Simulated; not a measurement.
A starting guess for ZrMo:

```
CELL_PARAMETERS angstrom
      0.00000     2.73246     2.73246
      2.73246     0.00000     2.73246
      2.73246     2.73246     0.00000
ATOMIC_POSITIONS crystal
  Mo 0.00000 0.00000 0.00000
  Zr 0.50000 0.50000 0.50000
```

What pressure does plane-wave PAW PBE find here?

2.3 GPa.

Cell and atoms are relaxed under the start's symmetry. What changes?

The volume grows by 2.0 % and the energy changes by -3 meV/atom; space group Fm-3m. Structure at the end of this first relaxation, on a coarse k-mesh:
```
CELL_PARAMETERS angstrom
      0.00000     2.75032     2.75032
      2.75032     0.00000     2.75032
      2.75032     2.75032     0.00000
ATOMIC_POSITIONS crystal
  Mo 0.00000 0.00000 0.00000
  Zr 0.50000 0.50000 0.50000
```

The start of the workflow was typed in or built on a structure type; neither database checked (COD, Materials Project) lists it. It is a hypothetical rocksalt arrangement of the two metals. Symmetry was held in the PBE relaxation; its stability against distortions is not shown here. The run is not spin-polarised. Its formation energy is positive at this level, so it is not the stable phase: separating into the elements would lower the energy.

Potentials: the later of the program's two PAW sets.
